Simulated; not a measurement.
NiS$_{2}$ (space group Pa-3)

```
CELL_PARAMETERS angstrom
      5.51876     0.00000     0.00000
      0.00000     5.51876     0.00000
      0.00000     0.00000     5.51876
ATOMIC_POSITIONS crystal
  Ni 0.50000 0.50000 0.00000
  Ni 0.50000 0.00000 0.50000
  Ni 0.00000 0.00000 0.00000
  Ni 0.00000 0.50000 0.50000
  S  0.60960 0.60960 0.60960
  S  0.39040 0.39040 0.39040
  S  0.39040 0.10960 0.89040
  S  0.60960 0.89040 0.10960
  S  0.89040 0.10960 0.60960
  S  0.10960 0.89040 0.39040
  S  0.10960 0.60960 0.89040
  S  0.89040 0.39040 0.10960
```

Equation-of-state scan: isotropic scaling of the cell above, V₀ being its volume. The atoms relax within the cell's symmetry.

Method: PBEsol (plane waves to 420 eV, PAW, scalar-relativistic). k mesh 7×7×7 (Γ-centred), Fermi-Dirac smearing 0.05 eV. Energies are smeared free energies. Compression counts positive. NiS2 is run without spin polarisation, which makes it a non-magnetic metal here; the real compound is an antiferromagnetic insulator at low temperature, so the curve and its fit describe the non-magnetic state only. NiS2 was relaxed with its symmetry unable to fall. The relaxation of NiS2 began in Pbca and ended in this group. The zero of ΔE is the relaxed starting cell. The last digit holds for this mesh only.

```
V (Å³/atom)  ΔE (meV/atom)
-----------  -------------
11.766               190.0
12.139               125.2
12.513                76.5
12.886                41.1
13.260                17.3
13.633                 4.1
14.007                 0.0
14.381                 3.7
14.754                14.1
15.128                30.2
15.501            withheld
15.875                76.1
16.248               104.6
```

Q: Fit a third-order Birch-Murnaghan form (E₀, V₀, B₀, B₀′ free) to the given rows and predict ΔE at V = 15.501.

A: Least squares on the 12 given rows: ΔE = E₀ + (9V₀B₀/16)·y²·[2 + (B₀′ − 4)y], y = (V₀/V)^(2/3) − 1, with V₀ = 14.015 Å³/atom, B₀ = 123.0 GPa (160.2 GPa = 1 eV/Å³; the term in eV is multiplied by 1000), B₀′ = 4.41, E₀ = 0.27 meV/atom; root-mean-square residual 0.26 meV/atom. At 15.501 the fit gives 50.7 meV/atom; the calculation gives 51.1 meV/atom, so the interpolation is off by -0.4 (-0.8 %). For the pressure the fit gives -9.9 GPa against the computed -9.9 GPa.

(Under strain, the slope of the energy per volume gives the stress and its curvature an elastic modulus.)
